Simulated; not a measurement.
# From a trial cell to the properties of ThIn (CrB-type structure)

Method: PBEsol, scalar-relativistic; no spin polarisation; PAW, 420 eV, 8×8×8 k-mesh, Gaussian smearing of 0.05 eV; PAW files: the program's generated set soft_2.

This is a trial structure; measured cells of the compound in the Crystallography Open Database are in space group Pbcm.

Starting cell:

```cif
data_structure
_symmetry_space_group_name_H-M 'P 1'
_symmetry_Int_Tables_number 1
_cell_length_a 6.4510
_cell_length_b 6.4510
_cell_length_c 4.4996
_cell_angle_alpha 90.000
_cell_angle_beta 90.000
_cell_angle_gamma 138.544
_cell_volume 123.97
loop_
_atom_site_label
_atom_site_type_symbol
_atom_site_fract_x
_atom_site_fract_y
_atom_site_fract_z
_atom_site_occupancy
Th1 Th 0.85475 0.14525 0.25000 1
Th2 Th 0.14525 0.85475 0.75000 1
In1 In 0.56400 0.43600 0.25000 1
In2 In 0.43600 0.56400 0.75000 1
```

The first steps of the search for zero pressure:

| run | level | k-mesh | kind | V (Å³/atom) | P (GPa) | gap on the mesh (eV) |
| --- | --- | --- | --- | --- | --- | --- |
| 1 | PBEsol | 4×4×4 | fixed cell | 30.99 | -3.9 | metal |

In a fixed cell the atoms aren't relaxed, so its pressure can be far from that of the relaxed cell at the same volume.

**Question.** At which volume does PBEsol reach zero pressure?

**Answer.** 29.15 Å³/atom, about 5.9 % under the start.

The steps that followed:

| run | level | k-mesh | kind | V (Å³/atom) | P (GPa) | E − E(final) (meV/atom) | gap on the mesh (eV) |
| --- | --- | --- | --- | --- | --- | --- | --- |
| 2 | PBEsol | 4×4×4 | shape and atoms relaxed, volume fixed | 30.99 | -4.6 | – | metal |
| 3 | PBEsol | 4×4×4 | shape and atoms relaxed, volume fixed | 30.05 | -2.7 | – | metal |
| 4 | PBEsol | 4×4×4 | shape and atoms relaxed, volume fixed | 28.95 | 0.0 | – | metal |
| 5 | PBEsol | 8×8×8 | shape and atoms relaxed, volume fixed | 28.95 | 0.6 | 0.4 | metal |
| 6 | PBEsol | 8×8×8 | shape and atoms relaxed, volume fixed | 29.07 | 0.2 | 0.1 | metal |
| 7 | PBEsol | 8×8×8 | shape and atoms relaxed, volume fixed | 29.15 | 0.0 | 0.0 | metal |

The final structure (symmetry read at 0.01 Å). Symmetry: Cmcm, No. 63, orthorhombic system. Conventional cell: a = 4.561 Å, b = 11.706 Å, c = 4.368 Å, α = 90.00°, β = 90.00°, γ = 90.00°. Th (site symmetry m2m) is surrounded by 7 In at 3.24 to 3.47 Å. Around In (site symmetry m2m) lie 2 In at 2.88 Å and 5 Th at 3.24 Å. (Neighbours are counted to 15 % beyond the shortest distance.)

```json
{"atom": "Th", "site": "4c", "symmetry": "m2m", "x": "0.0000", "y": "0.1431", "z": "0.7500"}
{"atom": "In", "site": "4c", "symmetry": "m2m", "x": "0.0000", "y": "0.4197", "z": "0.7500"}
```

At the final geometry the gap, band path included, is zero (metallic). The equation of state gives B0 = 77 GPa. Against the elements' standard states, run alike and uncorrected, the formation energy is -0.25 eV/atom. The runs in the table took roughly 5 core-minutes.

For elements this heavy, spin–orbit coupling would shift levels and gaps; it isn't included here.
